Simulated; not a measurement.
Input file for the program:

Input:
```yaml
crystal:
  lattice:
    - [3.4385746749, 0.0, 0.0]
    - [-1.7192873375, 2.9778930213, 0.0]
    - [0.0, 0.0, 10.8634409998]
  atoms:
    - { symbol: Hg, position: [0.0, 0.0, 0.0] }
    - { symbol: Hg, position: [0.0, 0.0, 0.5] }
    - { symbol: Hg, position: [0.3333333333, 0.6666666667, 0.25] }
    - { symbol: Hg, position: [0.6666666667, 0.3333333333, 0.75] }
kpoints:
  mp_grid: { grid: [14, 14, 4] }
  band_path:
    path:
      - [[0.0, 0.0, 0.0], [0.5, 0.0, 0.0], [0.3333333333, 0.3333333333, 0.0], [0.0, 0.0, 0.0], [0.0, 0.0, 0.5], [0.5, 0.0, 0.5], [0.3333333333, 0.3333333333, 0.5], [0.0, 0.0, 0.5]]  # Γ-M-K-Γ-A-L-H-A
      - [[0.5, 0.0, 0.5], [0.5, 0.0, 0.0]]  # L-M
      - [[0.3333333333, 0.3333333333, 0.5], [0.3333333333, 0.3333333333, 0.0]]  # H-K
    npoints: 12
hamiltonian:
  xc: r2scan
  pseudopotentials: { kind: paw }
scf:
  n_extra_bands: 8
  convergence: { dr2_threshold: 0.0000000001 }
  occupations: { method: gaussian, width: 0.1 }
checkpoint: { write: metal.run }
output:
  forces: true
  stress: true
  eigenvalues: true
  cutoff_correction: 700 eV
  dos:
    e_range: [-15.0, 12.0]
    de: 0.05
    nscf_kmesh: { grid: [21, 21, 6] }
    projected: { site_lists: { cell: [Hg] } }
```

Output (shortened):

```
Pseudopotential: Hg, paw, valence charge 20
Functional definition: r2SCAN
Crystal: 4 atoms, lattice volume = 111.238 Å³
Basis set: ecut = 500 eV, 2823 PW (Γ), exchange–correlation on 108×108×320 points (64 copies of the dense FFT grid, shifted against one another)
Bands: 48, of which v1, the nominal top of the filled ones, is band 40 counted from 1 (39 counted from 0)
Symmetry: 24 space group operations
Space group: P63/mmc (ITA 194), of the structure as read, at distance tolerance 4.8e-5 Å
k-points: 72 of 784
SCF iter   1: F=—  HF=-55311.306145 eV  |F-HF|=—  |Δ(HF+E_count)|=         —  Δρ=8.29e-3  dr2=1.04e-1  dr2_τ=3.45e-3  ethr=1.77e-3  ⟨swp⟩=7.2  Hψ=12452  notcnv=0  defer=24
preconditioner: auto → Resta (q_TF=auto, 2.582 Å⁻¹)
SCF iter   2: F=—  HF=-55311.284244 eV  |F-HF|=—  |Δ(HF+E_count)|=   2.19e-2  Δρ=3.74e-3  dr2=2.08e-2  dr2_τ=1.55e-3  ethr=1.30e-4  ⟨swp⟩=2.4  Hψ=5767  notcnv=0  defer=41
SCF iter   3: F=—  HF=-55311.281113 eV  |F-HF|=—  |Δ(HF+E_count)|=   3.13e-3  Δρ=1.10e-3  dr2=1.37e-3  dr2_τ=5.50e-5  ethr=2.60e-5  ⟨swp⟩=2.0  Hψ=4643  notcnv=0  defer=41
SCF iter   4: F=—  HF=-55311.281413 eV  |F-HF|=—  |Δ(HF+E_count)|=   3.01e-4  Δρ=2.68e-4  dr2=5.24e-5  dr2_τ=5.13e-6  ethr=1.72e-6  ⟨swp⟩=2.0  Hψ=4980  notcnv=0  defer=41
SCF iter   5: F=—  HF=-55311.281428 eV  |F-HF|=—  |Δ(HF+E_count)|=   1.41e-5  Δρ=5.28e-5  dr2=2.88e-6  dr2_τ=4.46e-7  ethr=6.55e-8  ⟨swp⟩=2.0  Hψ=4987  notcnv=0  defer=41
SCF iter   6: F=—  HF=-55311.281451 eV  |F-HF|=—  |Δ(HF+E_count)|=   2.31e-5  Δρ=6.51e-6  dr2=4.93e-8  dr2_τ=1.28e-8  ethr=3.60e-9  ⟨swp⟩=2.0  Hψ=4987  notcnv=0  defer=41
SCF iter   7: F=—  HF=-55311.281451 eV  |F-HF|=—  |Δ(HF+E_count)|=   1.75e-8  Δρ=1.65e-6  dr2=3.53e-9  dr2_τ=8.36e-11  ethr=6.16e-11  ⟨swp⟩=2.0  Hψ=4979  notcnv=0  defer=41
SCF iter   8: F=-55311.281451 eV  HF=-55311.281451 eV  |F-HF|=4.37e-11  |Δ(HF+E_count)|=   2.62e-9  Δρ=2.42e-7  dr2=5.72e-11  dr2_τ=7.48e-12  ethr=1.00e-12  ⟨swp⟩=8.2  Hψ=17582  notcnv=0
SCF 1 converged in 8 iterations: F = -55311.281451 eV  dr2 = 5.72e-11
NSCF: frozen V_eff on 111 k-points
NSCF: frozen V_eff on 192 k-points
SCF converged after 8 iterations
Free energy (F): -55311.281451 eV
Harris-Foulkes:  -55311.281451 eV  (|F-HF|=4.37e-11)
Internal energy: -55311.279087 eV  (E = F + TS)
E sigma→0 (E₀):  -55311.280269 eV
Entropy (-TS):   -0.002363 eV (-0.591 meV/atom)
Estimated correction to a cutoff of 700 eV: -0.007949 eV
Fermi energy:    11.340800 eV
--- Per-component energies (eV) ---
  E_band       = -1841.678347
  E_kinetic    = 2421.685058
  E_local      = -11023.689620  (includes V_loc(G=0)·N_el)
  E_nonlocal   = 296.813168
  E_hartree    = 4698.695126
  E_xc         = -833.212024
  E_vxc        = -1160.688880  (∫ρ·V_xc dr)
  E_paw        = -39890.851716  (= ΣΔE_a)
  E_vpaw       = -1854.465075  (= ΣTr[D̂ρ^β])
  E_aug_tail   = 0.001523  (compensation charges beyond the density's cutoff)
  E_vtau       = 81.275228  (kinetic-family band-sum trace: ∫τ·v_τ [+ j·A + Jᵃ·Aᵃ] dr)
  E_ewald      = -10980.124892
  E_core_change = -0.595711  (= ΣΔE_core)
  E_smearing   = -0.002363  (= −TS)
  E_closure    = 0.000000  (closes the sum)
  Σ components = -55311.281451   (vs F -55311.281451, Δ=0.00e0)
  [band-id]    e_kinetic+e_local+e_nonlocal+2·e_hartree+e_vxc+e_vpaw+e_augmentation_tail+e_vtau = -1841.678345   (vs E_band -1841.678347, Δ=2.32e-6)
--- Forces (eV/Å), atoms counted from 1 ---
  atom   1  Hg     0.00000000     0.00000000     0.00000000
  atom   2  Hg     0.00000000     0.00000000     0.00000000
  atom   3  Hg     0.00000000     0.00000000     0.00000000
  atom   4  Hg     0.00000000     0.00000000     0.00000000
  max |Σ_I F_I| component: 0.0 eV/Å
--- Stress (GPa, compression-positive) ---
        0.004126       0.000000       0.000000
        0.000000       0.004126       0.000000
        0.000000       0.000000      -0.002080
  P = ⅓ Tr σ = 0.0021 GPa (0.021 kbar)
--- Band table (eV; the first three rows and the last of 72) ---
  k-point 0: bands = ["-105.0987", "-105.0987", "-105.0880", "-105.0880", "-52.9372", "-52.9307", "-52.9235", "-52.9235", "-52.9232", "-52.9232", "-52.9218", "-52.9152", "-52.9126", "-52.9126", "-52.9123", "-52.9123", "3.7471", "4.2043", "4.4188", "4.4268", …
  k-point 1: bands = ["-105.0987", "-105.0987", "-105.0880", "-105.0880", "-52.9365", "-52.9321", "-52.9234", "-52.9234", "-52.9232", "-52.9232", "-52.9204", "-52.9159", "-52.9126", "-52.9126", "-52.9124", "-52.9124", "3.8442", "4.2231", "4.3513", "4.3963", …
  k-point 2: bands = ["-105.0987", "-105.0987", "-105.0880", "-105.0880", "-52.9346", "-52.9346", "-52.9233", "-52.9233", "-52.9233", "-52.9233", "-52.9178", "-52.9178", "-52.9125", "-52.9125", "-52.9125", "-52.9125", "4.1146", "4.1146", "4.2761", "4.2761", …
  k-point 71: bands = ["-105.0984", "-105.0984", "-105.0877", "-105.0877", "-52.9331", "-52.9331", "-52.9318", "-52.9318", "-52.9303", "-52.9303", "-52.9208", "-52.9208", "-52.9193", "-52.9193", "-52.9185", "-52.9185", "4.3910", "4.3910", "4.5507", "4.5507", …
```

Cost: about 110 core-seconds (a rough figure) on shared cores.

Space group P6_3/mmc (dhcp (α-La type)). The first step of the workflow began from a Materials Project structure, measured or hypothetical; the Crystallography Open Database copy checked does not list it. It is not the usual solid phase (space group No. 166). The r²SCAN relaxation kept the symmetry of its start; whether a distortion lowers the energy is not shown. The substance is a gas or liquid at ambient conditions. Spin–orbit coupling is left out wherever it is not named.

Potentials: the later of the program's two PAW sets.

The program is a plane-wave DFT code.
